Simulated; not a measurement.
**TiC with Sn replacing C: gradients before and after relaxing the atoms**

Start: a supercell of TiC (rock salt type, Fm-3m) built from a structure deposited in the COD (the entry's cell lengths or inner coordinates differ somewhat from later room-temperature determinations), with all atoms left at the host's positions.

Space group Fm-3m (No. 225); a = 12.9558 Å.

| site | Wyckoff | site symmetry | x | y | z |
| --- | --- | --- | --- | --- | --- |
| Ti1 | 32f | .3m | 0.3333 | 0.8333 | 0.8333 |
| Ti2 | 24e | 4m.m | 0.5000 | 0.0000 | 0.8333 |
| Ti6 | 48h | m.m2 | 0.8333 | 0.1667 | 0.0000 |
| Ti27 | 4a | m-3m | 0.0000 | 0.5000 | 0.5000 |
| Sn | 4b | m-3m | 0.5000 | 0.0000 | 0.0000 |
| C29 | 48i | m.m2 | 0.6667 | 0.1667 | 0.0000 |
| C32 | 32f | .3m | 0.8333 | 0.1667 | 0.1667 |
| C42 | 24e | 4m.m | 0.0000 | 0.5000 | 0.3333 |

One atom of each set is listed; the run and its k-mesh use a cell of 54 atoms with edges of 9.16, 9.16, 9.16 Å.

Level of theory: DFT, PBE, plane waves and PAW, scalar-relativistic, 420 eV cutoff, Γ-centred 3×3×3 k-points, Fermi–Dirac smearing 0.01 eV.

The largest force at the start is 10 eV/Å. Relaxing the ions at fixed cell moves them by 0.268 Å at most (atom 5, Ti) and 0.092 Å rms.

```json
{"site": "Ti1", "moved (Å)": "0.004", "first shell before": "6 C at 2.16 Å", "first shell after": "6 C at 2.15–2.16 Å", "V_zz before (10²¹ V/m²)": "0.21", "η before": "0.00"}
{"site": "Ti2", "moved (Å)": "0.268", "first shell before": "5 C at 2.16 Å, 1 Sn at 2.16 Å", "first shell after": "5 C at 1.95–2.18 Å", "V_zz before (10²¹ V/m²)": "0.58", "η before": "0.00"}
{"site": "Ti6", "moved (Å)": "0.013", "first shell before": "6 C at 2.16 Å", "first shell after": "6 C at 2.14–2.17 Å", "V_zz before (10²¹ V/m²)": "-0.084", "η before": "0.79"}
{"site": "Sn", "moved (Å)": "0.000", "first shell before": "6 Ti at 2.16 Å", "first shell after": "6 Ti at 2.43 Å", "V_zz before (10²¹ V/m²)": "0.00", "η before": "–"}
{"site": "C29", "moved (Å)": "0.010", "first shell before": "6 Ti at 2.16 Å", "first shell after": "6 Ti at 2.14–2.18 Å", "V_zz before (10²¹ V/m²)": "0.27", "η before": "0.16"}
{"site": "C32", "moved (Å)": "0.008", "first shell before": "6 Ti at 2.16 Å", "first shell after": "6 Ti at 2.15–2.16 Å", "V_zz before (10²¹ V/m²)": "<0.005", "η before": "–"}
{"site": "C42", "moved (Å)": "0.059", "first shell before": "6 Ti at 2.16 Å", "first shell after": "6 Ti at 1.95–2.17 Å", "V_zz before (10²¹ V/m²)": "0.20", "η before": "0.00"}
```

Question: What are V_zz and η after the relaxation?

Answer: 

| site | V_zz after | η after | change of V_zz |
| --- | --- | --- | --- |
| Ti1 | 0.30 | 0.00 | +0.09 |
| Ti2 | 0.79 | 0.00 | +0.21 |
| Ti6 | -1.11 | 0.99 | – |
| Sn | 0.00 | – | 0.00 |
| C29 | -0.32 | 0.60 | – |
| C32 | -0.036 | 0.00 | -0.04 |
| C42 | -0.63 | 0.00 | -0.83 |

The largest change of V_zz along a kept axis is on C42, from 0.20 to -0.63. Small gradients that grow severalfold: Ti6 (-0.084 to -1.11). V_zz changes sign on C42 (same axis). On C29, Ti6 the largest principal value lies along another axis in the second run, so the two V_zz can't be compared directly. Other sites without a gradient aren't listed. The electronic state changes along with the positions (a gap opens), so the changes aren't those of geometry alone.

The defect repeats with the cell of 54 atoms, so it feels its images: sites between two images don't show the values beside a lone defect, and zeros or small values of η there can come from the images' arrangement.
Before: The run isn't spin-polarised, and a state with spin may lie lower. The defect cell has no gap above 0.1 eV on its mesh, so the values can hang on the smearing and the k-mesh. Without spin–orbit coupling (the program notes it for Sn) the gradients can shift by some per cent, and by up to a factor of two, as the program warns. The cell keeps the host's lattice, where the PBE pressure is 15 GPa. The neighbours have not yet relaxed around the defect (largest force 10 eV/Å), so the values at and beside it are those of a strained start, not of the defect in a real crystal.
After: The relaxation keeps the site symmetry m-3m of the start, so the impurity can't leave its site; a start off the site could end lower. With a gap of 0.2 eV on this mesh, small gradients can still move by 0.1 × 10²¹ V/m² or more as the k-mesh gets denser. The cell keeps the host's lattice, where the PBE pressure is 12 GPa.

Cost: of two timed runs behind this (inputs of 54 atoms), the shorter took 2 min of wall time and the longer 5.8 min, on one thread of Arm Neoverse V1. Launch command: `dft run input.yaml --threads 1 --pin off --max-ram 3072MiB --backend cpu --events-out ev --progress --plain --runs-dir out`. The machines were shared, so the times are rough. The program was a development build.
